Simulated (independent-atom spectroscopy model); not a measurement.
Neutron scattering length density of Rb₂PtF₆

Material: Rb₂PtF₆, density 5.502 g/cm³ (from a DFT-relaxed cell). Calculated from tabulated bound coherent scattering lengths (real part) and cross sections, with absorption scaled as 1/v; nuclear scattering only.

Wavelength 1 Å.

| Item | Value |
| --- | --- |
| Scattering length density | 3.98 × 10⁻⁶ Å⁻² |
| Critical q | 0.0141 Å⁻¹ |
| Absorption coefficient | 0.0427 cm⁻¹ |
| Incoherent coefficient | 0.00783 cm⁻¹ |
| N × coherent cross section (no crystal structure) | 0.334 cm⁻¹ |
| 1/e length, absorption and incoherent | 198 mm |
| X-ray scattering length density at Cu Kα (rₑNΣf₁, Henke) | 39.2 × 10⁻⁶ Å⁻² |
